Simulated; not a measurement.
LiTaO3 (LiNbO3 type, space group R3c)

```xyz
10
Lattice="2.5683 1.4828 4.6003 -2.5683 1.4828 4.6003 0.0000 -2.9656 4.6003" Properties=species:S:1:pos:R:3 pbc="T T T"
Li     0.0000     0.0000     9.7272
Li     0.0000     0.0000     2.8268
Ta     0.0000     0.0000    13.6334
Ta     0.0000     0.0000     6.7329
O     -0.6404     1.4369     8.0829
O      1.5646    -0.1638     8.0829
O     -0.9242    -1.2731     8.0829
O      1.0037     1.3190     5.7827
O      0.6404    -1.5287     5.7827
O     -1.6442     0.2097     5.7827
```

The slice is a (0001) plane (indices of the conventional cell) through the point (0.205, 0.205, 0.205) (fractional), spanned by u = [1 0 -1] and v = [-1 2 -1] in vectors of this cell: u (5.14 Å) and v (8.90 Å, at 90° to u). It covers one period; positions are fractions (u, v).

These are r2SCAN (plane waves to 500 eV, PAW, scalar-relativistic) values and carry that method's errors. k mesh 8×8×8. Inside the PAW spheres the values are not all-electron values, and peaks at nuclei hang on which shells count as valence. LiTaO3 is run without spin polarisation. LiTaO3 was relaxed with its symmetry unable to fall. Spin-orbit coupling is left out, though Ta is heavy.

Problem. Predict the map of the electrostatic potential energy of an electron, from the cell's mean on the slice.

Solution. 
```
|xxxx33779999998877xx887733xx|
|xx33669999999988889999996633|
|6677778899998877889999998866|
|6666xxxx88997766778899998866|
|1122xxxx77998877889999885522|
|0000004477999999998877440000|
|xx0000227799999988xxxx110000|
|xxxx00006688999988xxxx0000xx|
|xx00002266777777777755110000|
|00000044775533xx336677550000|
|11xxxx667733xxxxxx3366775522|
|66xxxx5566xxxxxxxxxx66888877|
|8877xx887733xxxxxx3377999999|
|88889999996633xx336699999999|
|7788999999886666777788999988|
|667788999988666666xxxx889977|
|778899998855221122xxxx779988|
|9999887744000000000044779999|
|9988xxxx110000xx000022779999|
|9988xxxx0000xxxxxx0000668899|
|77777755110000xx000022667777|
|xx33667755000000000044775533|
|xxxx336677552211xxxx667733xx|
|xxxxxx6688887766xxxx5566xxxx|
```
Scale: ten equal steps from 1.00 (start of '0') to 9.58 (end of '9'), in the order '0123456789'. Values: electrostatic potential energy of an electron, from the cell's mean, in eV. The map has 14 points along u (two characters each, u = 0 at the left) and 24 along v (v = 0 in the bottom row). Points within 0.8 Å of a nucleus are blanked (x), as the pseudised field means little there. Values under 1 eV are set to 1. The zero, the cell's mean, hangs on the PAW cores.
